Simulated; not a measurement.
Ca₄Sb₂O:
```
CELL_PARAMETERS angstrom
     -2.31991     2.31991     8.06177
      2.31991    -2.31991     8.06177
      2.31991     2.31991    -8.06177
ATOMIC_POSITIONS crystal
  Ca 0.66485 0.66485 0.00000
  Ca 0.33515 0.33515 0.00000
  Ca 0.00000 0.50000 0.50000
  Ca 0.50000 0.00000 0.50000
  Sb 0.86052 0.86052 0.00000
  Sb 0.13948 0.13948 0.00000
  O  0.50000 0.50000 0.00000
```

Cartesian axes are those of the cell as given.

**Question.** Give the high-frequency dielectric tensor and the Born effective charge tensors of the independent atoms from DFPT, plane-wave PAW PBEsol.

**Answer.** 
ε∞:
```
9.63  0.00  0.00
0.00  9.63  0.00
0.00  0.00  8.51
```
Z* of atom 1 (Ca), rows: field, columns: displacement, in e:
```
2.50  0.00  0.00
0.00  2.50  0.00
0.00  0.00  2.19
```
Z* of atom 3 (Ca), rows: field, columns: displacement, in e:
```
2.69  0.00  0.00
0.00  1.93  0.00
0.00  0.00  2.15
```
Z* of atom 5 (Sb), rows: field, columns: displacement, in e:
```
-3.09   0.00   0.00
 0.00  -3.09   0.00
 0.00   0.00  -2.94
```
Z* of atom 7 (O), rows: field, columns: displacement, in e:
```
-3.45   0.00   0.00
 0.00  -3.45   0.00
 0.00   0.00  -2.81
```

Static charges for comparison (Bader): Ca1 +1.36, Ca3 +1.32, Sb5 -1.93, O7 -1.49 e. Born charges measure polarisation by displacement and can exceed these by far.

Space group I4/mmm. The first step of the workflow began from a Materials Project structure, measured or hypothetical; the Crystallography Open Database files this formula in space group No. 139, but the cells were not matched. Whether it is the stable phase at ambient conditions was not checked. The cell was relaxed with PBEsol under the symmetry of its start; its stability against distortions is not shown here. Spin–orbit coupling is left out wherever it is not named.

Potentials: the later of the program's two PAW sets.
